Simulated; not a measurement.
**GdSi3 (AuCu3-type structure, lowered slightly to P4/mmm when read at 0.01 Å)**

Method: PBE+U (U_eff = 6 eV on Gd 4f), scalar-relativistic; collinear spin; PAW, 420 eV, Γ-centred 8×8×4 mesh, 0.05 eV Gaussian smearing; PAW files: the program's generated set soft_2.

```yaml
crystal:
  lattice:
    - [4.16798, 0.00000, 0.00000]
    - [0.00000, 4.16798, 0.00000]
    - [0.00000, 0.00000, 8.31195]
  atoms:
    - { symbol: Gd, position: [0.00000, 0.00000, 0.00000] }
    - { symbol: Si, position: [0.00000, 0.50000, 0.25000] }
    - { symbol: Si, position: [0.50000, 0.50000, 0.00000] }
    - { symbol: Si, position: [0.50000, 0.00000, 0.25000] }
    - { symbol: Gd, position: [0.00000, 0.00000, 0.50000] }
    - { symbol: Si, position: [0.00000, 0.50000, 0.75000] }
    - { symbol: Si, position: [0.50000, 0.50000, 0.50000] }
    - { symbol: Si, position: [0.50000, 0.00000, 0.75000] }
```

The cell came from substitution into a structure type; whether the compound takes it is for experiment to say.

Magnetic state: antiferromagnetic, site spin moments Gd 7.05, -7.05 μB.

Task: Which orbitals carry the states at the Fermi level, and how many states are there?

Result: Within 0.1 eV of it: Si 3p 61 %, Gd 5d 21 %, Si 3s 14 % (shares among the projected shells). The density of states at the Fermi level is about 4.6 states/eV per cell, averaged over 0.3 eV.

Density of states (tetrahedra, averaged over 0.3 eV; states/eV per cell of 8 atoms; energy in eV from the Fermi level; projections on Löwdin-orthogonalised atomic orbitals, summed over sites):

```tsv
E	total	Si 3p	Gd 4f up	Gd 4f down	Gd 5d up	Gd 5d down	Si 3s
-5.80	1.6	0.3	0.0	0.0	0.2	0.2	0.8
-5.50	1.3	0.3	0.0	0.0	0.1	0.1	0.7
-5.20	1.0	0.4	0.0	0.0	0.1	0.1	0.3
-4.90	1.5	1.0	0.0	0.0	0.1	0.1	0.2
-4.60	2.7	1.8	0.0	0.0	0.2	0.2	0.3
-4.30	2.4	1.7	0.0	0.0	0.2	0.2	0.2
-4.00	3.0	2.2	0.0	0.0	0.2	0.2	0.2
-3.70	4.2	3.0	0.0	0.0	0.4	0.4	0.3
-3.40	6.6	4.8	0.0	0.0	0.7	0.7	0.2
-3.10	6.3	4.2	0.0	0.0	0.8	0.8	0.2
-2.80	4.3	2.8	0.0	0.0	0.6	0.6	0.2
-2.50	3.0	1.9	0.0	0.0	0.4	0.4	0.2
-2.20	3.9	2.2	0.0	0.0	0.5	0.5	0.4
-1.90	4.0	2.3	0.0	0.0	0.5	0.5	0.6
-1.60	2.4	1.4	0.0	0.0	0.3	0.3	0.3
-1.30	4.2	2.5	0.0	0.0	0.4	0.4	0.7
-1.00	3.5	2.1	0.0	0.0	0.3	0.3	0.6
-0.70	2.5	1.5	0.0	0.0	0.2	0.2	0.3
-0.40	2.2	1.4	0.0	0.0	0.2	0.2	0.2
-0.10	4.3	2.5	0.0	0.0	0.4	0.4	0.6
0.20	3.7	2.1	0.0	0.0	0.4	0.4	0.5
0.50	3.7	2.1	0.0	0.0	0.4	0.4	0.5
0.80	4.1	2.3	0.1	0.1	0.4	0.4	0.6
1.10	3.9	2.2	0.1	0.1	0.4	0.4	0.5
1.40	3.8	1.9	0.1	0.1	0.5	0.5	0.4
1.70	4.9	2.2	0.1	0.1	0.7	0.7	0.5
2.00	4.7	1.8	0.1	0.1	0.8	0.8	0.3
2.30	6.1	2.1	0.2	0.2	1.1	1.1	0.4
2.60	6.3	2.0	0.3	0.3	1.2	1.2	0.4
2.90	7.4	1.9	0.7	0.7	1.3	1.3	0.5
3.20	12.2	2.3	2.7	2.7	1.3	1.3	0.6
3.50	26.6	2.0	10.3	10.3	1.1	1.1	0.6
3.80	19.3	2.8	6.0	6.0	1.3	1.3	0.8
4.10	8.7	2.7	1.2	1.2	1.0	1.0	0.6
4.40	6.1	2.2	0.4	0.4	0.8	0.8	0.5
4.70	7.2	3.3	0.2	0.2	0.8	0.8	0.5
5.00	5.9	2.8	0.1	0.1	0.6	0.6	0.4
```

For elements this heavy, spin–orbit coupling would shift levels and gaps; it isn't included here. The run wasn't fully tested for a lower electronic state. Site moments are of spin, integrated over atomic spheres.

Time and hardware: the run behind this (8 atoms in its input, 2 SCF iterations) took 2.3 min on 2 threads of Arm Neoverse V2, with a peak memory of 1.8 GiB. Launch command: `dft run input.yaml --threads 2 --pin off --max-ram 2662MiB --backend cpu --events-out ev --progress --plain --runs-dir out`. The host was shared, and the program was a development build.
